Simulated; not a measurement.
A starting guess for YGe:

```yaml
crystal:
  lattice:
    - [4.94141, 0.00000, 0.00000]
    - [-2.47071, 4.27939, 0.00000]
    - [0.00000, 0.00000, 6.88712]
  atoms:
    - { symbol: Y, position: [0.00000, 0.00000, 0.00000] }
    - { symbol: Y, position: [0.00000, 0.00000, 0.50000] }
    - { symbol: Ge, position: [0.33333, 0.66667, 0.25000] }
    - { symbol: Ge, position: [0.66667, 0.33333, 0.75000] }
```

Question: What pressure does PBE (plane waves, PAW) find here?

Answer: -8.5 GPa.

Question: Cell and atoms are relaxed under the start's symmetry. What changes?

Answer: The volume shrinks by 28.9 % and the energy changes by -633 meV/atom; space group P6_3/mmc. Structure at the end of this first relaxation, on a coarse k-mesh:
```yaml
crystal:
  lattice:
    - [3.89630, 0.00000, 0.00000]
    - [-1.94815, 3.37429, 0.00000]
    - [0.00000, 0.00000, 7.88098]
  atoms:
    - { symbol: Y, position: [0.00000, 0.00000, 0.00000] }
    - { symbol: Y, position: [0.00000, 0.00000, 0.50000] }
    - { symbol: Ge, position: [0.33333, 0.66667, 0.25000] }
    - { symbol: Ge, position: [0.66667, 0.33333, 0.75000] }
```

The cell is a constructed one: a structure type filled with these elements; neither database checked (COD, Materials Project) lists it. Its standing as an ambient phase is unchecked. Symmetry was held in the PBE relaxation; whether a distortion lowers the energy is not shown. No spin polarisation was allowed.

Potentials: the later of the program's two PAW sets.
